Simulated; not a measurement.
**BaO, one geometry under several settings**

System: BaO in a typed cell, space group Fm-3m, 2 atoms, 21.95 Å³ an atom.

```
Ba O
1.0
     0.00000    2.80000    2.80000
     2.80000    0.00000    2.80000
     2.80000    2.80000    0.00000
Ba O
1 1
Direct
  0.00000 0.00000 0.00000
  0.50000 0.50000 0.50000
```

Method: PBE, scalar-relativistic, point nuclei, basis target 0.25 meV an atom; all-electron LAPW (development build of 0.2). Sampling: 6×6×6 Γ-centred k-points, fixed occupations. No spin polarisation. The k mesh is on the coarse side. Atoms are numbered as listed.

**Question.** What stress does this run give?

**Answer.** 
All forces vanish by symmetry or stay under 0.004 eV/Å.

Pressure -0.94 GPa; stress xx yy zz yz xz xy (GPa, compression positive): -0.94 -0.94 -0.94 0.00 0.00 0.00.

**Question.** Switch to Dirac core shells (Ba 2p 3d 3p) and a basis target of 0.025 meV, geometry and mesh held. What moves?

**Answer.** The pressure stays at -0.94 GPa.

Timing: of two timed runs behind this (PBE single point; inputs of 2 atoms), the shorter took 6 s of wall time and the longer 28 s, on one thread (processor not recorded). The hosts were shared with other jobs, which can slow a run.
